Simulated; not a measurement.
TaAlO₄ in space group C2/m (No. 12; Pearson symbol mS24) at seven volumes, plane-wave PAW PBEsol, shape and atoms relaxed at each. One row is withheld.

| V (Å³/atom) | P (GPa) | gap on the k-mesh (eV) |
|---|---|---|
| 10.715 | 21.68 | 4.23 |
| 11.068 | 13.44 | 4.21 |
| 11.421 | 6.23 | 4.18 |
| 11.774 | 0.00 | 4.15 |
| 12.128 | -5.35 | 4.12 |
| 12.481 | -9.94 | 4.09 |
| 12.834 | ? | ? |

Question: Fit the shown pressures and predict the withheld one.

Answer: P = (3/2)B₀(x^(7/2) − x^(5/2))[1 + (3/4)(B′ − 4)(x − 1)] with x = (V₀/V)^(2/3). Least squares on the six rows gives V₀ = 11.776 Å³/atom, B₀ = 192 GPa, B′ = 3.85. At V = 12.834, x = 0.9443 and P = -14.00 GPa. The run itself gave -13.84 GPa.

Question: Do the same for the gap.

Answer: A parabola in y = ln(V/V₀) gives E_g = 4.15 + (-1.0)y + (-1)y² eV; at y = 0.0860 that is 4.06 eV. The run gave 4.06 eV.

The workflow started from a Materials Project entry (that database holds measured and hypothetical structures alike); the Crystallography Open Database files this formula in space group No. 12, but the cells were not matched. Whether it is the stable phase at ambient conditions was not checked. The PBEsol relaxation kept the symmetry of its start; its stability against distortions is not shown here. The run is not spin-polarised. Spin–orbit coupling is left out wherever it is not named.

Potentials: the later of the program's two PAW sets.
